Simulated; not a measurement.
Here is the system:

MgSnS₂:
```cif
data_MgS2Sn
_chemical_formula_sum 'S2 Sn1 Mg1'
_space_group_name_H-M_alt 'P 1'
_space_group_IT_number 1
_cell_length_a 3.82214
_cell_length_b 3.82214
_cell_length_c 6.71214
_cell_angle_alpha 90.000
_cell_angle_beta 90.000
_cell_angle_gamma 120.000
loop_
_space_group_symop_operation_xyz
  'x, y, z'
loop_
_atom_site_label
_atom_site_type_symbol
_atom_site_fract_x
_atom_site_fract_y
_atom_site_fract_z
_atom_site_occupancy
S1 S 0.66667 0.33333 0.71581 1
Sn1 Sn 0.00000 0.00000 0.00000 1
S2 S 0.33333 0.66667 0.28419 1
Mg1 Mg 0.00000 0.00000 0.50000 1
```

This is the r²SCAN+D4-relaxed structure.

Task: All from DFT-r²SCAN+D4 with PAW potentials, unless another level is named. Estimate the Bader charges.

Result: S -1.37, Sn +1.04, Mg +1.70 e.

Space group P-3m1. A made-up cell: these elements were put on the sites of a structure type; neither database checked (COD, Materials Project) lists it. Its standing as an ambient phase is unchecked. The cell was relaxed with r²SCAN+D4 under the symmetry of its start; its stability against distortions is not shown here. Spin–orbit coupling is left out wherever it is not named.

Potentials: the later of the program's two PAW sets.
